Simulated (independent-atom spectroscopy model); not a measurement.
Calculated for a thin film: kinematic factor at the mean atomic weight, Rutherford cross section in the laboratory frame with L'Ecuyer screening, area = atoms × cross section. Energy loss, isotope splitting and nuclear resonances are left out, resolution is ideal, and atoms about as light as the ion give no peak. Conditions: 2.3 MeV ⁴He ions, scattering angle 165°.

Q: Which composition gives this spectrum?

```
energy (keV)  relative intensity
         172                0.74
         842                20.3
        1734               100.0
        1941                49.9
```

In this model the signal per atom, relative to the largest, is 0.00246 for the peak at 172, 0.0339 for the peak at 842, 0.401 for the peak at 1734, 1.00 for the peak at 1941.

A. Li₃NbFe₄O₈
B. Li₃Nb₂Fe₃O₁₀
C. LiNbFeO₄
D. Li₆NbFe₅O₁₂

A: D. Assignments: 172 Li, 842 O, 1734 Fe, 1941 Nb. Intensity over signal per atom gives Li 0.74/0.00246 ≈ 300, O 20.3/0.0339 ≈ 600, Fe 100.0/0.401 ≈ 250, Nb 49.9/1.00 ≈ 50, in the ratio 6 : 12 : 5 : 1.
